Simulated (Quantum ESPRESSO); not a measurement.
## Electric field gradients in RbSrCl₃

```
CELL_PARAMETERS angstrom
      5.69630     0.00000     0.00000
      0.00000     5.69630     0.00000
      0.00000     0.00000     5.69630
ATOMIC_POSITIONS crystal
  Rb 0.50000 0.50000 0.50000
  Sr 0.00000 0.00000 0.00000
  Cl 0.50000 0.00000 0.00000
  Cl 0.00000 0.50000 0.00000
  Cl 0.00000 0.00000 0.50000
```
Geometry: a computed entry of the Materials Project; it was not checked against measured cells. It is RbSrCl3 in Pm-3m; whether this form has been observed was not checked. Stability against distortions was not tested.

Principal values are ordered |Vxx| ≤ |Vyy| ≤ |Vzz|, η = (Vxx − Vyy)/Vzz, and C_Q = eQVzz/h is given by its size. Cores are frozen. Against all-electron runs on small test molecules, this scheme's |Vzz| missed by −3 to −9 % on Cl.

Quadrupole moments taken as inputs (sizes, barn, from the tables of PySCF and pymatgen): ⁸⁵Rb 0.276, ⁸⁷Sr 0.305, ³⁵Cl 0.0817.

### Question
What do the calculations give at each independent site (field gradients by the PAW reconstruction of the field gradient on a scalar-relativistic PBE ground state (a modified build of Quantum ESPRESSO, JTH datasets), 25 Ha, k-mesh 4×4×4 through Γ)?

### Answer
```tsv
site	site symmetry	Vzz (10²¹ V/m²)	η_Q	∣C_Q∣ (MHz)
Rb (atom 1)	m-3m	0	–	0 (⁸⁵Rb)
Sr (atom 2)	m-3m	0	–	0 (⁸⁷Sr)
Cl (atoms 3, 4, 5)	4/mmm	2.07	0.00	4.10 (³⁵Cl)
```
